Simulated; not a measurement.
TaAl (CsCl type, space group No. 221) at seven volumes, DFT-PBEsol with PAW potentials, scaled uniformly. One row is withheld.

```
V (Å³/atom)  P (GPa)
-----------  -------
14.857         18.31
15.346         11.27
15.836          5.21
16.326          0.00
16.816         -4.49
17.305         -8.36
17.795             ?
```

### Question
Fit the shown pressures and predict the withheld one.

### Answer
Third-order Birch–Murnaghan: P = (3/2)B₀(x^(7/2) − x^(5/2))[1 + (3/4)(B′ − 4)(x − 1)] with x = (V₀/V)^(2/3). Least squares on the six rows gives V₀ = 16.326 Å³/atom, B₀ = 161.1 GPa, B′ = 3.97. At V = 17.795, x = 0.9442 and P = -11.70 GPa. The run itself gave -11.66 GPa.

Space group Pm-3m (CsCl type). The start of the workflow was typed in or built on a structure type; neither database checked (COD, Materials Project) lists it. Whether it is the stable phase at ambient conditions was not checked. The PBEsol relaxation kept the symmetry of its start. At this level the phase is mechanically unstable. No spin polarisation was allowed. Scalar-relativistic: spin–orbit coupling is off unless named, which matters more the heavier the elements.

Potentials: the earlier of the program's two PAW sets. The files were generated under PBE; for other functionals the program regenerates the frozen cores, and for LDA and PBEsol the local potential too.
